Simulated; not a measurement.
A starting guess for Ta:

```yaml
crystal:
  lattice:
    - [-1.65500, 1.65500, 1.65500]
    - [1.65500, -1.65500, 1.65500]
    - [1.65500, 1.65500, -1.65500]
  atoms:
    - { symbol: Ta, position: [0.00000, 0.00000, 0.00000] }
```

Task: What pressure does the unnamed program at the PBE+D3(BJ) level (PAW) find here?

Result: -4.4 GPa.

Task: Cell and atoms are relaxed under the start's symmetry. What changes?

Result: The volume shrinks by 2.1 % and the energy changes by -5 meV/atom; space group Im-3m. Structure at the end of this first relaxation, on a 14×14×14 k-mesh:
```yaml
crystal:
  lattice:
    - [-1.64330, 1.64330, 1.64330]
    - [1.64330, -1.64330, 1.64330]
    - [1.64330, 1.64330, -1.64330]
  atoms:
    - { symbol: Ta, position: [0.00000, 0.00000, 0.00000] }
```

The PBE+D3(BJ) relaxation kept the symmetry of its start. The run is not spin-polarised. The pairwise dispersion correction was not fitted to metals. Scalar-relativistic: spin–orbit coupling is off unless named, which matters more the heavier the elements.

Potentials: the later of the program's two PAW sets.
